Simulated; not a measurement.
Input file for the unnamed code:

Unnamed-code input:
```yaml
crystal:
  lattice:
    - [1.6533335086, -7.2811562355, 0.0]
    - [1.6533335086, 7.2811562355, 0.0]
    - [0.0, 0.0, 3.1014113264]
  atoms:
    - { symbol: Al, position: [0.7010502785, 0.2989497215, 0.75] }
    - { symbol: Al, position: [0.2989497215, 0.7010502785, 0.25] }
    - { symbol: B, position: [0.4689023764, 0.5310976236, 0.25] }
    - { symbol: B, position: [0.5310976236, 0.4689023764, 0.75] }
    - { symbol: Ta, position: [0.0889005709, 0.9110994291, 0.25] }
    - { symbol: Ta, position: [0.9110994291, 0.0889005709, 0.75] }
kpoints:
  mp_grid: { grid: [13, 13, 13] }
hamiltonian:
  xc: r2scan
  pseudopotentials: { paw: { folder: ./paw }, kind: paw }
scf:
  occupations: { method: gaussian, width: 0.05 }
relax:
  f_tol: 0.002
  max_steps: 60
  cell: { stress_tol: 0.015 }
output: { eigenvalues: true }
```

Output (shortened):

```
Relaxation: its limit of steps is 60 (relax.max_steps)
basis.fft_grid_basis auto: the FFT boxes are laid along the combinations [[1, 1, 0], [0, 1, 0], [0, 0, 1]] of the cell's own vectors, 3.307, 7.467 and 3.101 Å …
Pseudopotentials: kind: paw
Pseudopotential: Al, paw, valence charge 3
Pseudopotential: B, paw, valence charge 3
Pseudopotential: Ta, paw, valence charge 13
Functional definition: r2SCAN
Crystal: 6 atoms, lattice volume = 74.671 Å³
Basis set: ecut = 500 eV, 1907 PW (Γ), FFT grids on a1+a2, a2, a3, exchange–correlation on 100×240×96 points (64 copies of the dense FFT grid, shifted against one another)
Bands: 25, of which v1, the nominal top of the filled ones, is band 19 counted from 1 (18 counted from 0)
Symmetry: 8 space group operations
Space group: Cmcm (ITA 63), of the structure as read, at distance tolerance 4.2e-5 Å
k-points: 343 of 2197
PAW frozen core: Al, regenerated for the run's functional
PAW frozen core: B, regenerated for the run's functional
PAW frozen core: Ta, regenerated for the run's functional
Initial density: superposition of atomic densities (chi_scale 0.1, normalization cell, long waves kept (reshape's long-wave potential 0.14 eV rms))
Initial wavefunctions: pseudopotential atomic-orbital guess
Eigensolver: davidson
Functional: x = r2scan, c = r2scan; τ floored in thin density (d = 2e-4 eV/Å³)
all-band conjugate gradients solve this SCF's bands
SCF 1 converged in 7 iterations: F = -21287.583774 eV  dr2 = 3.37e-8
relax step   1: F+E_penalty+E_count = -21287.58377439 eV  Δ(F+E_penalty+E_count) = +0.000e0 eV  max|allowed force component| = 5.143e-2 eV/Å  Δτ_max = 0.0000 Å  P = -0.038 GPa  Ω = 74.671 Å³  (7 SCF iters, dr2 threshold 1.00e-7 eV, accepted)
density extrapolation: transplant  |δρ|_rms = 3.437e-2 e/Å³  SAD shift = 6.190e-3 e/Å³
Crystal: 6 atoms, lattice volume = 74.644 Å³
Basis set: ecut = 500 eV, 1911 PW (Γ), FFT grids on a1+a2, a2, a3, exchange–correlation on 100×240×96 points (64 copies of the dense FFT grid, shifted against one another)
Initial density: handed on by an earlier stage of this run
Initial wavefunctions: those handed on with the density
SCF 2 converged in 5 iterations: F = -21287.585051 eV  dr2 = 3.31e-8
relax step   2: F+E_penalty+E_count = -21287.58505133 eV  Δ(F+E_penalty+E_count) = -1.277e-3 eV  max|allowed force component| = 5.321e-2 eV/Å  Δτ_max = 0.0036 Å  P = +0.020 GPa  Ω = 74.644 Å³  energy of the carried Pulay correction = +3.851e-6 eV  (5 SCF …
density extrapolation: transplant  |δρ|_rms = 3.456e-2 e/Å³  SAD shift = 1.998e-3 e/Å³
Crystal: 6 atoms, lattice volume = 74.647 Å³
SCF 3 converged in 4 iterations: F = -21287.585672 eV  dr2 = 1.58e-7
relax step   3: F+E_penalty+E_count = -21287.58567164 eV  Δ(F+E_penalty+E_count) = -6.203e-4 eV  max|allowed force component| = 2.184e-2 eV/Å  Δτ_max = 0.0016 Å  P = -0.006 GPa  Ω = 74.647 Å³  energy of the carried Pulay correction = +3.423e-6 eV  (4 SCF …
density extrapolation: transplant  |δρ|_rms = 3.451e-2 e/Å³  SAD shift = 1.535e-4 e/Å³
Crystal: 6 atoms, lattice volume = 74.638 Å³
SCF 4 converged in 4 iterations: F = -21287.585689 eV  dr2 = 2.06e-9
relax step   4: F+E_penalty+E_count = -21287.58568880 eV  Δ(F+E_penalty+E_count) = -1.717e-5 eV  max|allowed force component| = 1.624e-2 eV/Å  Δτ_max = 0.0007 Å  P = +0.022 GPa  Ω = 74.638 Å³  energy of the carried Pulay correction = +4.785e-6 eV  (4 SCF …
density extrapolation: transplant  |δρ|_rms = 3.451e-2 e/Å³  SAD shift = 3.440e-4 e/Å³
Crystal: 6 atoms, lattice volume = 74.648 Å³
SCF 5 converged in 4 iterations: F = -21287.585709 eV  dr2 = 5.86e-9
relax step   5: F+E_penalty+E_count = -21287.58570881 eV  Δ(F+E_penalty+E_count) = -2.000e-5 eV  max|allowed force component| = 6.838e-3 eV/Å  Δτ_max = 0.0007 Å  P = +0.007 GPa  Ω = 74.648 Å³  energy of the carried Pulay correction = +3.224e-6 eV  (4 SCF …
density extrapolation: transplant  |δρ|_rms = 3.452e-2 e/Å³  SAD shift = 3.747e-4 e/Å³
Crystal: 6 atoms, lattice volume = 74.660 Å³
SCF 6 converged in 5 iterations: F = -21287.585711 eV  dr2 = 1.01e-10
relax step   6: F+E_penalty+E_count = -21287.58571114 eV  Δ(F+E_penalty+E_count) = -2.336e-6 eV  max|allowed force component| = 3.089e-3 eV/Å  Δτ_max = 0.0005 Å  P = -0.025 GPa  Ω = 74.660 Å³  energy of the carried Pulay correction = +1.484e-6 eV  (5 SCF …
density extrapolation: transplant  |δρ|_rms = 3.452e-2 e/Å³  SAD shift = 2.009e-4 e/Å³
Crystal: 6 atoms, lattice volume = 74.654 Å³
SCF 7 converged in 5 iterations: F = -21287.585713 eV  dr2 = 7.73e-11
relax step   7: F+E_penalty+E_count = -21287.58571337 eV  Δ(F+E_penalty+E_count) = -2.228e-6 eV  max|allowed force component| = 3.244e-4 eV/Å  Δτ_max = 0.0001 Å  P = -0.003 GPa  Ω = 74.654 Å³  energy of the carried Pulay correction = +2.370e-6 eV  (5 SCF …
Crystal: 6 atoms, lattice volume = 74.654 Å³
Initial wavefunctions: pseudopotential atomic-orbital guess (no wavefunctions were taken with the density)
SCF 8 converged in 5 iterations: F = -21287.585714 eV  dr2 = 2.21e-13
relax step   8: F+E_penalty+E_count = -21287.58571424 eV  Δ(F+E_penalty+E_count) = -8.714e-7 eV  max|allowed force component| = 3.241e-4 eV/Å  Δτ_max = 0.0000 Å  P = -0.003 GPa  Ω = 74.654 Å³  stress off target by 4.74e-3 GPa  SCF on the basis re-selected at …
SCF converged after 5 iterations
Stability not checked: this state was not tested for a lower state beside it, because too few of the mixer's solves of this state at the end of the SCF gave a …
Free energy (F): -21287.585714 eV
Harris-Foulkes:  -21287.585714 eV  (|F-HF|=1.46e-11)
Internal energy: -21287.584481 eV  (E = F + TS)
E sigma→0 (E₀):  -21287.585098 eV
Entropy (-TS):   -0.001233 eV (-0.205 meV/atom)
Fermi energy:    14.731532 eV
--- Per-component energies (eV) ---
  E_band       = -250.414125
  E_kinetic    = 938.370616
  E_local      = -2092.969701  (includes V_loc(G=0)·N_el)
  E_nonlocal   = 13.056061
  E_hartree    = 875.596895
  E_xc         = -748.745285
  E_vxc        = -670.989824  (∫ρ·V_xc dr)
  E_paw        = -17775.382726  (= ΣΔE_a)
  E_vpaw       = -221.449575  (= ΣTr[D̂ρ^β])
  E_aug_tail   = 0.000120  (compensation charges beyond the density's cutoff)
  E_vtau       = 32.374400  (kinetic-family band-sum trace: ∫τ·v_τ [+ j·A + Jᵃ·Aᵃ] dr)
  E_ewald      = -2495.840285
  E_core_change = -1.670176  (= ΣΔE_core)
  E_smearing   = -0.001233  (= −TS)
  E_closure    = 0.000000  (closes the sum)
  Σ components = -21287.585714   (vs F -21287.585714, Δ=0.00e0)
--- Forces (eV/Å), atoms counted from 1 ---
  atom   1  Al     0.00000000     0.00032406     0.00000000
  atom   2  Al     0.00000000    -0.00032406     0.00000000
  atom   3  B      0.00000000    -0.00021012     0.00000000
  atom   4  B      0.00000000     0.00021012     0.00000000
  atom   5  Ta     0.00000000    -0.00020783     0.00000000
  atom   6  Ta     0.00000000     0.00020783     0.00000000
  max |Σ_I F_I| component: 1.08e-19 eV/Å
--- Stress (GPa, compression-positive) ---
       -0.003363       0.000000       0.000000
        0.000000      -0.000239       0.000000
        0.000000       0.000000      -0.004735
  P = ⅓ Tr σ = -0.0028 GPa (-0.028 kbar)
  The stress holds the Pulay correction. Without it, at fixed plane waves, as pw.x and ABINIT print it: P = -0.0261 GPa
  The stress includes an estimate of the error left by incomplete SCF convergence (largest component  0.0000 GPa …
--- Band table (eV; the first three rows and the last of 343) ---
  k-point 0: bands = ["-54.8037", "-54.7741", "-20.9457", "-20.7331", "-20.6604", "-20.5307", "-20.4882", "-20.3840", "1.2147", "5.0693", "5.3487", "10.6588", "10.8584", "11.1337", "11.3966", "11.9062", "12.1885", "15.1022", "16.4913", "17.1465", "17.7780", …
  k-point 1: bands = ["-54.8021", "-54.7732", "-20.9393", "-20.7291", "-20.6586", "-20.5586", "-20.4886", "-20.4103", "1.3121", "5.1464", "5.4744", "10.2965", "10.6850", "10.9304", "11.9769", "12.0659", "12.2378", "15.0006", "16.1107", "16.6360", "16.9449", …
  k-point 2: bands = ["-54.7974", "-54.7710", "-20.9222", "-20.7180", "-20.6536", "-20.6309", "-20.4949", "-20.4807", "1.5972", "5.3776", "5.8386", "9.2611", "10.7559", "11.1179", "12.1321", "12.1481", "12.7320", "14.4857", "15.4293", "16.1984", "16.2355", …
  k-point 342: bands = ["-54.7692", "-54.7657", "-20.9603", "-20.9580", "-20.6510", "-20.6422", "-20.6310", "-20.5952", "4.2083", "5.0493", "7.4010", "8.3791", "10.3029", "11.1267", "11.3252", "11.4136", "11.6645", "11.8825", "15.6955", "15.7292", "16.1671", …
  band table: 25 of 25 bands, residual norms ≤ 1.0e-3 eV
--- Relaxed structure (7 steps of the walk, 7 accepted, 1 SCFs on fresh bases) ---
  F+E_penalty+E_count = -21287.58571424 eV   max|allowed force component| = 3.241e-4 eV/Å   (the final SCF, on the basis selected at the relaxed cell)
to start a new deck from the relaxed geometry:
  cell:  # Å, volume = 74.6543 Å³
    - [1.6597763025507513, -7.282409136753806, 0.0]
    - [1.6597763025507513, 7.282409136753806, 0.0]
    - [0.0, 0.0, 3.0881643225942144]
  atoms:
    - { symbol: Al, position: [0.7011945631444658, 0.2988054368555342, 0.75] }
    - { symbol: Al, position: [0.2988054368555342, 0.7011945631444658, 0.25] }
    - { symbol: B, position: [0.46887870506416424, 0.5311212949358357, 0.25] }
    - { symbol: B, position: [0.5311212949358357, 0.46887870506416424, 0.75] }
    - { symbol: Ta, position: [0.08903159513615155, 0.9109684048638484, 0.25] }
    - { symbol: Ta, position: [0.9109684048638484, 0.08903159513615155, 0.75] }
```

Cost: very roughly 13 core-minutes on shared cores.

The start of the workflow was typed in or built on a structure type; neither database checked (COD, Materials Project) lists it. Its standing as an ambient phase is unchecked. The r²SCAN relaxation kept the symmetry of its start; whether a distortion lowers the energy is not shown. The run is not spin-polarised. Spin–orbit coupling is left out wherever it is not named.

Potentials: the earlier of the program's two PAW sets. The files were generated under PBE; for other functionals the program regenerates the frozen cores, and for LDA and PBEsol the local potential too.

The unnamed code is a plane-wave DFT program.
